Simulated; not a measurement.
Values for one crystal, relaxed and computed with LDA (plane waves, PAW); other levels are named.

| Property | Result |
|---|---|
| Volume per atom | 21.42 Å³ |
| Band gap | 1.79 eV (indirect) |
| Electron effective mass | 0.25, 0.25, 1.3 mₑ (principal values) |
| Smallest direct gap on the standard path | 3.59 eV |
| Young's modulus | 106 GPa |
| Hole effective mass, band 2 of 3 at the edge | 0.32 along [100], 0.32 along [110], 0.78 along [111] (mₑ) |
| Poisson's ratio | 0.22 |

Which of these materials gives this?
(A) GaN, zinc blende
(B) BP, zinc blende
(C) Te2Mo, P6_3/mmc (Te on 4f, Mo on 2c)
(D) BeTe, zinc blende

D, BeTe, zinc blende

Space group F-43m (zinc blende). Symmetry was held in the LDA relaxation. Scalar-relativistic: spin–orbit coupling is off unless named, which matters more the heavier the elements.

Potentials: the earlier of the program's two PAW sets. The files were generated under PBE; for other functionals the program regenerates the frozen cores, and for LDA and PBEsol the local potential too.
